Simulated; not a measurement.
Ir:
```cif
data_Ir8
_chemical_formula_sum 'Ir8'
_space_group_name_H-M_alt 'Fd-3m :1'
_space_group_IT_number 227
_space_group_name_Hall 'F 4d 2 3 -1d'
_cell_length_a 5.50622
_cell_length_b 5.50622
_cell_length_c 5.50622
_cell_angle_alpha 90.000
_cell_angle_beta 90.000
_cell_angle_gamma 90.000
loop_
_atom_site_label
_atom_site_type_symbol
_atom_site_symmetry_multiplicity
_atom_site_Wyckoff_symbol
_atom_site_fract_x
_atom_site_fract_y
_atom_site_fract_z
_atom_site_occupancy
Ir1 Ir 8 b 0.50000 0.50000 0.50000 1
```
(The calculation used a cell of 2 atoms; values per cell refer to that cell.)

This is the PBEsol-relaxed structure.

Q: All from PBEsol (plane waves, PAW), unless another level is named. Predict the density of states at the Fermi level.

A: 1.0 states/eV per atom (mean over ±0.08 eV).

Q: What about the gap with spin–orbit coupling?

A: none (metallic).

The start of the workflow was typed in or built on a structure type; neither database checked (COD, Materials Project) lists it. It is not the phase usual at ambient conditions (space group No. 225). The PBEsol relaxation kept the symmetry of its start; of distortions, only those at the zone centre were tested. The run is not spin-polarised. Scalar-relativistic: spin–orbit coupling is off unless named, which matters more the heavier the elements.

Potentials: the earlier of the program's two PAW sets. The files were generated under PBE; for other functionals the program regenerates the frozen cores, and for LDA and PBEsol the local potential too.
